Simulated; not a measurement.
## Does relaxation matter for the field gradients of InP with Sn replacing In?

Start: a supercell of InP (zinc blende type, F-43m) built from a structure deposited in the COD (the entry's cell lengths or inner coordinates differ somewhat from later room-temperature determinations), with all atoms left at the host's positions.

Space group F-43m (No. 216); a = 17.5830 Å.

| site | Wyckoff | site symmetry | x | y | z |
| --- | --- | --- | --- | --- | --- |
| Sn | 4a | -43m | 0.0000 | 0.0000 | 0.0000 |
| In2 | 48h | ..m | 0.1667 | 0.0000 | 0.1667 |
| In5 | 16e | .3m | 0.3333 | 0.8333 | 0.1667 |
| In9 | 16e | .3m | 0.6667 | 0.6667 | 0.3333 |
| In15 | 24f | 2.mm | 0.5000 | 0.6667 | 0.5000 |
| P28 | 16e | .3m | 0.0833 | 0.9167 | 0.0833 |
| P29 | 24g | 2.mm | 0.2500 | 0.9167 | 0.2500 |
| P33 | 48h | ..m | 0.5833 | 0.7500 | 0.4167 |
| P41 | 16e | .3m | 0.4167 | 0.5833 | 0.4167 |
| P54 | 4c | -43m | 0.7500 | 0.2500 | 0.7500 |

One atom of each set is listed; the run and its k-mesh use a cell of 54 atoms with edges of 12.43, 12.43, 12.43 Å.

Method: Kohn–Sham DFT, PBE, plane waves and PAW, scalar-relativistic, 420 eV cutoff, Γ-centred 2×2×2 k-points, Fermi–Dirac smearing 0.01 eV, cell charge -1.

The largest force at the start is 0.090 eV/Å. Relaxing the ions at fixed cell moves them by 0.016 Å at most (atom 28, P) and 0.007 Å rms.

```tsv
site	moved (Å)	first shell before	first shell after	V_zz before (10²¹ V/m²)	η before
Sn	0.000	4 P at 2.54 Å	4 P at 2.55 Å	0.00	–
In2	0.011	4 P at 2.54 Å	4 P at 2.53–2.54 Å	1.30	0.20
In5	0.005	4 P at 2.54 Å	4 P at 2.54 Å	-0.056	0.00
In9	0.001	4 P at 2.54 Å	4 P at 2.54 Å	-0.085	0.00
In15	0.000	4 P at 2.54 Å	4 P at 2.54 Å	-0.032	0.20
P28	0.016	1 Sn at 2.54 Å, 3 In at 2.54 Å	3 In at 2.54 Å, 1 Sn at 2.55 Å	2.92	0.00
P29	0.000	4 In at 2.54 Å	4 In at 2.53–2.54 Å	0.57	0.04
P33	0.001	4 In at 2.54 Å	4 In at 2.54 Å	0.081	0.65
P41	0.002	4 In at 2.54 Å	4 In at 2.54 Å	-0.082	0.00
```

(1) How do the gradients change?

## Answers

(1) 

```csv
site,V_zz after,η after,change of V_zz
Sn,0.00,–,0.00
In2,1.59,0.26,+0.29
In5,0.15,0.00,+0.21
In9,<0.005,–,+0.09
In15,-0.028,0.76,–
P28,2.88,0.00,-0.04
P29,0.43,0.29,-0.14
P33,-0.038,0.83,–
P41,-0.095,0.00,-0.01
```

The largest change of V_zz along a kept axis is on In2, from 1.30 to 1.59. In per cent, |V_zz| changes by -1 on P (all sites that start above 2). Where |V_zz| stays above 0.1 and the axes keep their order, η moves most on P29, from 0.04 to 0.29. V_zz changes sign on In5 (same axis). On P33, In15 the largest principal value lies along another axis in the second run, so the two V_zz can't be compared directly. Other sites without a gradient aren't listed.

The run isn't spin-polarised, and a state with spin may lie lower. The defect repeats with the cell of 54 atoms, so it feels its images: sites between two images don't show the values beside a lone defect, and zeros or small values of η there can come from the images' arrangement. A uniform background compensates the cell's charge. The defect cell has no gap above 0.1 eV on its mesh, so the values can hang on the smearing and the k-mesh. Without spin–orbit coupling (the program notes it for In and Sn) the gradients can shift by some per cent, and by up to a factor of two, as the program warns.
Before: The neighbours have not yet relaxed around the defect (largest force 0.090 eV/Å), so a real crystal will differ.
After: The relaxation keeps the site symmetry -43m of the start, so the impurity can't leave its site; a distortion that would localise the partly filled state isn't explored.

Time and hardware: of two timed runs behind this (inputs of 54 atoms), the shorter needed 33 s of wall time and the longer 63 s, on 4 threads of Intel Xeon Platinum 8488C (Sapphire Rapids). Launch command: `dft run input.yaml --threads 4 --pin off --max-ram 8192MiB --backend cpu --events-out ev --progress --plain --runs-dir out`. The machines were shared with other jobs. The program was a development build.
